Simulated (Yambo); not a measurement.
Yambo run on SiO$_{2}$ (space group Fd-3m, No. 227). The wavefunctions are norm-conserving PBEsol (Quantum ESPRESSO, 84 Ry, scalar-relativistic) ones on a 4×4×4 mesh (16 occupied bands); a = b = c = 5.2317 Å, α = β = γ = 60.00°.

Yambo input:

```
rim_cut
gw0
dyson
el_el_corr
HF_and_locXC
cohsex
em1s
RandQpts= 1000000
RandGvec= 1 Ry
EXXRLvcs= 84 Ry
VXCRLvcs= 336 Ry
Chimod= "HARTREE"
% BndsRnXs
 1 | 182 |
%
NGsBlkXs= 8 Ry
% LongDrXs
 1.0 | 1.0 | 1.0 |
%
ExtendOut
% QPkrange
 1 | 1 | 16 | 17 |
 3 | 3 | 16 | 16 |
%
```

k points by index: 1 = Γ, 3 = L.

Resulting energies as the program prints them:

```
#    K-point    Band    Eo [eV]    E [eV]    E-Eo [eV]    Vxc [eV]    Vnlxc [eV]    Sc|Eo [eV]    Re(Z)    Im(Z)
#
    1    16    -0.005753    -4.139833    -4.134080    -20.08723    -26.06750    1.846189    1.000000    0.000000
    1    17    5.574219    5.929270    0.355051    -8.167600    -4.496207    -3.316342    1.000000    0.000000
    3    16    0.000000    -4.022771    -4.022771    -20.10174    -26.08484    1.960329    1.000000    0.000000
```
(The two width columns are left out.) Convergence of these settings isn't established.

Geometry of the Materials Project entry, not relaxed at this level.

This is not the ordinary phase of the substance.
